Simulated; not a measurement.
Cu$_{3}$Au, in the lowest of the structures calculated here: Pm-3m (No. 221), cP4, Cu3Au type; a = 3.7135 Å, b = 3.7135 Å, c = 3.7135 Å, α = 90.00°, β = 90.00°, γ = 90.00°; Cu 3c (0.000, 0.500, 0.500); Au 1a (0.000, 0.000, 0.000). These are PBEsol (plane waves to 420 eV, PAW, scalar-relativistic) values and carry that method's errors. Element references, the lowest calculated here: Au (Fm-3m), Cu (Fm-3m).

Total energies (eV/atom, σ → 0; comparable only within this code, potentials and settings):

| phase | E (eV/atom) |
|---|---|
| Cu3Au (Pm-3m) | -8193.398 |
| Au (Fm-3m) | -13007.100 |
| Cu (Fm-3m) | -6588.774 |
| CuAu (P4/mmm) | -9797.991 |

Question: What is the formation energy of this Pm-3m form of Cu3Au from the elements?

Answer: E_f = -8193.398 − [3 × (-6588.774) + 1 × (-13007.100)] / 4 = -0.04 eV/atom (-0.2 eV per formula unit).

Question: Is it stable against the other phases calculated?

Answer: Too close to call: Cu3Au → CuAu + 2 Cu (CuAu P4/mmm, Cu Fm-3m) changes the energy by less than 0.02 eV/atom.

This is the hull of the energies calculated here, no anion corrections; phases that were not calculated are missing from it. Values are rounded to 0.01 eV/atom. Spin-orbit coupling is missing from these energies, which matters for elements this heavy. The compounds carry no spin polarisation.
